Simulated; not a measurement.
Crystals of one structure type (rock salt) and one family of elements, relaxed and computed with PBEsol in a plane-wave PAW code.

| crystal | gap (eV) | ε∞ |
|---|---|---|
| NaI | 3.59 | 3.48 |
| KI | 3.87 | ? |
| KBr | 4.34 | 2.62 |
| KCl | 5.10 | 2.38 |
| CsF | 5.39 | 2.42 |
| KF | 6.15 | 2.02 |
| LiF | 9.05 | 2.09 |

Task: Fit a straight line to ln ε∞ against ln E_g and predict the withheld value.

Result: Least squares on the 6 shown rows: ln ε∞ = -0.53 × ln E_g + (1.791), with a scatter of 9 %. For KI this gives 2.93. The run itself gave 2.95, within the scatter.

All cells were relaxed under the symmetry of their starts (and spin orders); stability against distortions was not tested throughout. Spin–orbit coupling is left out wherever it is not named.

Potentials: the later of the program's two PAW sets.
